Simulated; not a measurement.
AlN (rock salt, Fm-3m), a = b = c = 4.0453 Å, α = β = γ = 90.00°; the cell used has 2 atoms.

This is the PBEsol-relaxed structure.

Task: All from PBEsol (plane waves, PAW), unless another level is named. Give the bulk modulus (Birch–Murnaghan fit).

Result: 263 GPa.

Task: Give the vibrational entropy at 300 K.

Result: 10.5 J/(K·mol of atoms).

Task: What about the highest zone-centre frequency (without LO–TO term)?

Result: 463 cm⁻¹.

This is a known high-pressure phase of the composition, computed here at zero pressure and temperature. The PBEsol relaxation kept the symmetry of its start; phonons on a q-mesh show no instability. The volume moved by -16 % from the start of the relaxation.

Potentials: the later of the program's two PAW sets.
